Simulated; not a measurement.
Relaxed-ion elastic tensor of K₃BrO (anti-perovskite, Pm-3m) in GPa (Voigt order), the unnamed program at the r²SCAN level (PAW); density 2.53 g/cm³, 27.98 Å³ per atom.

```tsv
	1	2	3	4	5	6
1	51.0	8.4	8.4	0.0	0.0	0.0
2	8.4	51.0	8.4	0.0	0.0	0.0
3	8.4	8.4	51.0	0.0	0.0	0.0
4	0.0	0.0	0.0	11.0	0.0	0.0
5	0.0	0.0	0.0	0.0	11.0	0.0
6	0.0	0.0	0.0	0.0	0.0	11.0
```

Question: Is the crystal mechanically stable?

Answer: Yes: the smallest eigenvalue of C is 11.0 GPa.

Question: Work out the Voigt, Reuss and Hill averages.

Answer: K_V = 22.6, K_R = 22.6, K_H = 22.6; G_V = 15.1, G_R = 13.7, G_H = 14.4 GPa.

Question: Give Young's modulus, Poisson's ratio, Pugh's ratio and the universal anisotropy index.

Answer: E = 9KG/(3K + G) = 35.7 GPa; ν = 0.24; K/G = 1.57 (brittle by the Pugh limit of 1.75); A_U = 5G_V/G_R + K_V/K_R − 6 = 0.54.

Question: Estimate the sound speeds and the Debye temperature.

Answer: v_l = √((K + 4G/3)/ρ) = 4070 m/s, v_t = √(G/ρ) = 2390 m/s, mean 2650 m/s; Θ = (h/k)(3n/4πV)^(1/3) v_m = 259 K.

Question: Give the Zener ratio and Young's modulus along [100], [110] and [111].

Answer: A = 2C44/(C11 − C12) = 0.52; 1/E = S11 − 2(S11 − S12 − S44/2)Γ with Γ = 0, 1/4, 1/3 gives 48.6, 31.8, 28.5 GPa.

Question: Solve the Christoffel equation for the three sound speeds along [100], [110], [111].

Answer: Eigenvalues of C_ijkl n_j n_l equal ρv². In km/s, slowest first: [100] 2.09, 2.09, 4.49; [110] 2.09, 2.90, 4.01; [111] 2.66, 2.66, 3.84.

The first step of the workflow began from a Materials Project structure, measured or hypothetical; the Crystallography Open Database copy checked does not list it. Its standing as an ambient phase is unchecked. Symmetry was held in the r²SCAN relaxation; its stability against distortions is not shown here.

Potentials: the later of the program's two PAW sets.
